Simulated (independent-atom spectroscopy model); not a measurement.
X-ray reflectivity of Ta / La / Au / AlN / MgO

Simulated: specular X-ray reflectivity by Parratt recursion with Névot-Croce roughness and Henke factors; no beam divergence or background; θ is the grazing angle of incidence, not 2θ. Photon energy 8047.8 eV; layers from the top.

```csv
layer,density (g/cm³),thickness (nm),roughness of its top (nm)
Ta,15.25,6.55,0.9
La,5.57,24.4,0.27
Au,16.94,2.62,0.18
AlN,2.98,45.9,0.33
MgO,3.58,substrate,0.8
```

```
θ (°)  log₁₀ R
 0.06    -0.01
 0.07    -0.01
 0.08    -0.01
 0.09    -0.01
  0.1    -0.02
 0.11    -0.02
 0.12    -0.02
 0.13    -0.02
 0.14    -0.02
 0.15    -0.03
 0.16    -0.03
 0.17    -0.03
 0.18    -0.03
 0.19    -0.03
  0.2    -0.04
 0.21    -0.04
 0.22    -0.04
 0.23    -0.04
 0.24    -0.05
 0.25    -0.05
 0.26    -0.05
 0.27    -0.06
 0.28    -0.06
 0.29    -0.07
  0.3    -0.08
 0.31    -0.08
 0.32    -0.10
 0.33    -0.11
 0.34    -0.12
 0.35    -0.12
 0.36    -0.13
 0.37    -0.14
 0.38    -0.16
 0.39    -0.19
  0.4    -0.23
 0.41    -0.26
 0.42    -0.28
 0.43    -0.27
 0.44    -0.25
 0.45    -0.25
```

Away from its ends the grid shows 1 minimum deeper than 0.02 in log₁₀ R, and log₁₀ R is -0.3 at 0.45°.
